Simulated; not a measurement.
**From a trial cell to the properties of PaSi₂ in the fluorite structure**

Computed with an electronic-structure code (plane waves, PAW, 420 eV cutoff): PBEsol, scalar-relativistic, collinear spin, 8×8×8 k-mesh, Gaussian smearing of 0.05 eV. The datasets are the program's generated set soft_2.

The structure was built from a prototype; whether the compound forms in it isn't claimed.

The start:

```yaml
crystal:
  lattice:
    - [0.00000, 3.25529, 3.25529]
    - [3.25529, 0.00000, 3.25529]
    - [3.25529, 3.25529, 0.00000]
  atoms:
    - { symbol: Pa, position: [0.00000, 0.00000, 0.00000] }
    - { symbol: Si, position: [0.25000, 0.25000, 0.25000] }
    - { symbol: Si, position: [0.75000, 0.75000, 0.75000] }
```

Starting moments (μB, in the order of the atoms): 2.0, 0.0, 0.0.

The first steps of the search for zero pressure:

| run | level | k-mesh | kind | V (Å³/atom) | P (GPa) | gap on the mesh (eV) |
| --- | --- | --- | --- | --- | --- | --- |
| 1 | PBEsol | 6×6×6 | fixed cell | 23.00 | -1.9 | metal |
| 2 | PBEsol | 6×6×6 | fixed cell | 22.71 | -0.9 | metal |

(1) At which volume does PBEsol reach zero pressure?

Answer:

(1) 22.46 Å³/atom, about 2.4 % under the start.

The steps that followed:

| run | level | k-mesh | kind | V (Å³/atom) | P (GPa) | E − E(final) (meV/atom) | gap on the mesh (eV) |
| --- | --- | --- | --- | --- | --- | --- | --- |
| 3 | PBEsol | 6×6×6 | fixed cell | 22.48 | 0.0 | – | metal |
| 4 | PBEsol | 8×8×8 | fixed cell | 22.48 | -0.1 | 0.0 | metal |
| 5 | PBEsol | 8×8×8 | fixed cell | 22.39 | 0.3 | 0.1 | metal |
| 6 | PBEsol | 8×8×8 | fixed cell | 22.46 | 0.0 | 0.0 | metal |

The cell is relaxed to zero pressure at this level.

The final structure (symmetry read at 0.01 Å). The structure is cubic, space group Fm-3m (No. 225). The conventional cell has a = 6.459 Å, b = 6.459 Å, c = 6.459 Å, α = 90.00°, β = 90.00°, γ = 90.00°. Around Pa (site symmetry m-3m) lie 8 Si at 2.80 Å. Si (site symmetry -43m) is surrounded by 4 Pa at 2.80 Å. (Shells end 15 % past the nearest neighbour.)

```csv
atom,site,symmetry,x,y,z
Pa,4a,m-3m,0.0000,0.0000,0.0000
Si,8c,-43m,0.2500,0.7500,0.7500
```

- At the final geometry the gap, band path included, is zero (metallic) and no site carries a moment.
- The equation of state gives B0 = 87 GPa and B0′ = 4.3.
- Against the elements' standard states, run alike and uncorrected, the formation energy is 0.20 eV/atom, so this structure is unstable against them at this level.
- The runs in the table took roughly 1.2 core-minutes.

**What lies behind the numbers.**

The calculation's cell holds 21 valence electrons, an odd number. Without magnetic order each band takes two, so one stays part-filled and the crystal must be a metal. (Only strong correlation, outside this picture, could make a Mott insulator of it.)

These numbers lack spin–orbit coupling. The starting moments died out; a magnetic state reached from other starts isn't excluded.
